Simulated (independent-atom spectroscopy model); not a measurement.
## Simulated characterisation of Cs₃FeF₆

Density 4.463 g/cm³ (from a DFT-relaxed cell); formula mass 569 g/mol; mass fractions Cs 70.1 %, Fe 9.8 %, F 20.0 %.

**Photoelectron survey.** Simulated survey. Each area is atoms × Dirac-Hartree-Slater cross section × dipole angular factor (unpolarised light) × TPP-2M mean free path, with flat transmission and tabulated elemental binding energies, so there are no chemical shifts. The TPP-2M gap parameter is set to 0, which shortens the paths if the solid is an insulator. Listed are full shells bound by more than 14 eV, with kinetic energy above 150 eV and area above 1 % of the strongest (a doublet is listed only if both partners pass the cuts on binding and kinetic energy, and then whole if its stronger partner passes 1 %); Auger lines and the 2s levels of N, O and F are left out, and shallow levels are bands in real solids.

Conditions: photon energy 1486.7 eV, 45° between source and analyser.

| binding energy (eV) | assignment | relative intensity |
| --- | --- | --- |
| 22.7 | Cs 5s | 1.1 |
| 52.7 | Fe 3p | 3.6 |
| 77.5 | Cs 4d5/2 | 20.5 |
| 79.8 | Cs 4d3/2 | 14.2 |
| 91.3 | Fe 3s | 1.5 |
| 161.3 | Cs 4p3/2 | 15.3 |
| 172.4 | Cs 4p1/2 | 7.5 |
| 232.3 | Cs 4s | 5.9 |
| 685.4 | F 1s | 34.3 |
| 706.8 | Fe 2p3/2 | 14.4 |
| 719.9 | Fe 2p1/2 | 7.4 |
| 726.6 | Cs 3d5/2 | 100.0 |
| 740.5 | Cs 3d3/2 | 68.4 |
| 844.6 | Fe 2s | 5.0 |
| 1003.0 | Cs 3p3/2 | 34.5 |
| 1071.0 | Cs 3p1/2 | 14.6 |
| 1211.0 | Cs 3s | 7.1 |

**X-ray fluorescence.** Simulated primary fluorescence of a thick homogeneous sample (Sherman equation, xraylib cascade cross sections); no secondary enhancement or detector response. Only a fixed set of main lines is modelled (Kα, Kβ; from Sc Lℓ, Lη, Lα, Lβ1-4,6,15, Lγ1-3; from Gd Mα and Mβ, which are rough), and Siegbahn partners within 80 eV are merged at their weighted mean. Lines under 1 keV or 0.3 % are left out.

Conditions: 59.54 keV photons, incidence 60°, take-off 40° from the surface.

| energy (keV) | assignment | relative intensity | depth (μm) |
| --- | --- | --- | --- |
| 4.285 | Cs Lα1,2 | 0.43 | 5.1 |
| 30.625 | Cs Kα2 | 53.1 | 120 |
| 30.973 | Cs Kα1 | 100.0 | 130 |
| 34.964 | Cs Kβ1,3 | 35.1 | 150 |
| 35.819 | Cs Kβ2 | 7.6 | 160 |

The depth is the 1/e sampling depth of each line in this geometry.
